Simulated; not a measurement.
Ta2NS2:
```xyz
5
Lattice="3.3140 0.0000 0.0000 -1.6570 2.8700 0.0000 0.0000 0.0000 37.0000" Properties=species:S:1:pos:R:3 pbc="T T F"
S      0.0000     1.9134    15.7770
Ta     1.6570     0.9567    17.3634
N      0.0000     0.0000    18.5000
Ta     0.0000     1.9134    19.6366
S      1.6570     0.9567    21.2230
```
Free-standing layer in the xy plane with vacuum along z and no interaction between images.

Relaxed with PBE. Special points in fractions of this cell's reciprocal vectors: Γ (0.000, 0.000, 0.000); M (0.500, 0.000, 0.000); K (0.333, 0.333, 0.000).

Q: List the band energies nearest the Fermi level at these points for PBE (plane waves, PAW).

A: In eV from the Fermi level; about four levels below and three above (degenerate sets whole), none deeper than 8.9 eV; points with the same levels are listed once. The layer is a metal: bands cross the Fermi level between these points, so the table shows no band gap.

| k | below | above |
|---|---|---|
| Γ | -1.40 -1.40 -1.17 -1.17 -0.30 | 0.67 1.43 1.43 |
| M | -3.17 -2.93 -2.53 -2.43 | 1.01 1.54 1.66 |
| K | -3.83 -3.83 -0.17 -0.17 | 0.52 2.50 2.50 |

Space group P-3m1 (M2XT2 MXene (fcc sites)-type). The layer was typed in or built on a layer type; whether it exists free-standing was not checked. The PBE relaxation kept the symmetry of its start; its stability against distortions is not shown here. The workflow began spin-polarised and lost its moments. Scalar-relativistic: spin–orbit coupling is off unless named, which matters more the heavier the elements.

Potentials: the later of the program's two PAW sets.
